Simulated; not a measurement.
TaAs2 (C2/m), relaxed and computed with several functionals (plane waves, PAW).

| functional | a (Å) | c (Å) | V (Å³/atom) |
|---|---|---|---|
| PBEsol | 9.331 | 7.747 | 17.64 |
| HSE06 | 9.338 | 7.769 | 17.81 |
| LDA | 9.268 | 7.693 | 17.29 |

Standing as an ambient phase not checked: TaAs2, C2/m (Ta on 4i, As on 4i, As on 4i). All cells were relaxed under the symmetry of their starts (and spin orders); stability against distortions was not tested throughout. Rows with no word on spin ran without spin polarisation. Spin–orbit coupling is left out wherever it is not named.

Potentials: the later of the program's two PAW sets.

The program is a plane-wave DFT code.
